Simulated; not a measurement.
SnTe (rock salt, space group No. 225) under volume change, the unnamed program at the PBE level (PAW), scaled uniformly. Gaps are the smallest on an 8 × 8 × 8 k-mesh, without spin–orbit coupling. On compression the band edges at L swap order, and the bands then cross between mesh points, so the mesh gap that reopens at small volumes is no true band gap.

```csv
V (Å³/atom),E − E(relaxed) (meV/atom),P (GPa),gap on the k-mesh (eV)
29.951,?,?,?
30.938,16.8,2.86,0.13
31.926,?,?,?
32.913,0.0,0.06,0.05
33.901,3.2,-1.07,0.13
34.888,12.9,-2.04,0.20
35.875,28.1,-2.86,0.27
```

### Question
Complete the blanks.

### Answer

- 29.951, E − E(relaxed) (meV/atom): 40.0
- 29.951, P (GPa): 4.72
- 29.951, gap on the k-mesh (eV): 0.23
- 31.926, E − E(relaxed) (meV/atom): 4.1
- 31.926, P (GPa): 1.29
- 31.926, gap on the k-mesh (eV): 0.04

### Question
What does a third-order Birch–Murnaghan fit give for V₀, B₀ and B′?

### Answer
V₀ = 32.93 Å³/atom, B₀ = 40.2 GPa, B′ = 4.4.

Space group Fm-3m (rock salt). The cell was relaxed with PBE under the symmetry of its start. Scalar-relativistic: spin–orbit coupling is off unless named, which matters more the heavier the elements.

Potentials: the later of the program's two PAW sets.
